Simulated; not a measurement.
A starting guess for W2N:

```
CELL_PARAMETERS angstrom
      4.14105     0.00000     0.00000
      0.00000     4.14105     0.00000
      0.00000     0.00000     6.31861
ATOMIC_POSITIONS crystal
  W  0.00000 0.00000 0.00000
  W  0.50000 0.50000 0.00000
  W  0.50000 0.00000 0.27000
  W  0.00000 0.50000 0.73000
  N  0.50000 0.00000 0.70000
  N  0.00000 0.50000 0.30000
```

Task: What pressure and largest force component does plane-wave PAW PBEsol find here?

Result: -30.6 GPa and 0.13 eV/Å.

Task: Cell and atoms are relaxed under the start's symmetry. What changes?

Result: The volume shrinks by 33.0 % and the energy changes by -2037 meV/atom; space group P4/mmm (from P4/nmm). Structure at the end of this first relaxation, on a coarse k-mesh:
```
CELL_PARAMETERS angstrom
      4.17567     0.00000     0.00000
      0.00000     4.17567     0.00000
      0.00000     0.00000     4.16285
ATOMIC_POSITIONS crystal
  W  0.00000 0.00000 0.00000
  W  0.50000 0.50000 0.00000
  W  0.50000 0.00000 0.50000
  W  0.00000 0.50000 0.50000
  N  0.50000 0.00000 0.99999
  N  0.00000 0.50000 0.00001
```

The cell is a constructed one: a structure type filled with these elements; neither database checked (COD, Materials Project) lists it. Its standing as an ambient phase is unchecked. The cell was relaxed with PBEsol under the symmetry of its start; its stability against distortions is not shown here. No spin polarisation was allowed. Spin–orbit coupling is left out wherever it is not named.

Potentials: the earlier of the program's two PAW sets. The files were generated under PBE; for other functionals the program regenerates the frozen cores, and for LDA and PBEsol the local potential too.
